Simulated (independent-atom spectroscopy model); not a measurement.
Model calculation of the angle-resolved photoelectron peak ratio of a uniform film on a substrate, with effective attenuation lengths from TPP-2M inelastic mean free paths (nominal band gaps) corrected for elastic scattering by the single-scattering albedo, Dirac-Hartree-Slater cross sections, magic-angle geometry in the dipole approximation. Angles are from the surface normal. Film InP (4.48 g/cm³) on Al₂O₃ (3.95 g/cm³), photon energy 1486.7 eV, peaks In 3d5/2 (film) and O 1s (substrate).

Attenuation lengths: 2.04 nm for the film peak in the film, 1.90 nm for the substrate peak in the film and 2.06 nm in the substrate.

Task: The model is R = R∞·[1 − exp(−d/(L_f cos θ))]/exp(−d/(L_s cos θ)), with L_f and L_s the lengths of the film and substrate peaks in the film, and R∞ = 1.181 the ratio of the two bulk signals. How thick is the film?

```csv
emission angle (°),film/substrate ratio
0,26.3
10,27.7
20,32.6
30,43.8
40,71.5
45,101
50,159
55,290
```

Result: d = 6.0 nm. At normal emission 1 − exp(−d/L_f) = 0.947 and exp(−d/L_s) = 0.0425, which gives R ≈ 26.3.
